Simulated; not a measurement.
Question: BaZrS₃ in space group Pnma (No. 62; Ba on 4c, Zr on 4a, S on 4c, S on 8d) is relaxed with plane-wave PAW LDA. What lattice parameters of the conventional cell result?

Answer: a = 7.026 Å, b = 9.835 Å, c = 6.854 Å.

Question: Give the free coordinates with the occupied sites.

Answer: In one choice of origin and axes:

| atom | site | symmetry | x | y | z |
|---|---|---|---|---|---|
| Ba | 4c | .m. | 0.0568 | 0.7500 | 0.4870 |
| Zr | 4a | -1 | 0.0000 | 0.0000 | 0.0000 |
| S | 4c | .m. | 0.0053 | 0.2500 | 0.0666 |
| S | 8d | 1 | 0.2063 | 0.0349 | 0.7055 |

Question: Is it a metal or does it have a gap at this level?

Answer: A gap of 0.85 eV, direct.

The cell was relaxed with LDA under the symmetry of its start; of distortions, only those at the zone centre were tested. The run is not spin-polarised. Scalar-relativistic: spin–orbit coupling is off unless named, which matters more the heavier the elements.

Potentials: the later of the program's two PAW sets.
